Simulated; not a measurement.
Each is relaxed and computed with DFT-r²SCAN with PAW potentials. Which is the only metal?
A) LuTlTe2, R-3m (Lu on 3b, Tl on 3a, Te on 6c)
B) Ca3SbP, anti-perovskite
C) Lu2CCl2, R-3m (Lu on 6c, C on 3b, Cl on 6c)
D) Lu3SnC, anti-perovskite

D, Lu3SnC, anti-perovskite. Lu3SnC: metal; Lu2CCl2: gap 1.22 eV (indirect); LuTlTe2: gap 0.90 eV (indirect); Ca3SbP: gap 1.04 eV (direct). Standing as an ambient phase not checked: Lu3SnC, anti-perovskite; Lu2CCl2, R-3m (Lu on 6c, C on 3b, Cl on 6c); LuTlTe2, R-3m (Lu on 3b, Tl on 3a, Te on 6c); Ca3SbP, anti-perovskite. Weakly bound layers, chains or molecules computed without a dispersion correction, so cells and soft constants are ill determined: Lu2CCl2, R-3m (Lu on 6c, C on 3b, Cl on 6c). All cells were relaxed under the symmetry of their starts (and spin orders); stability against distortions was not tested throughout. Scalar-relativistic: spin–orbit coupling is off unless named, which matters more the heavier the elements.

Potentials: the later of the program's two PAW sets.
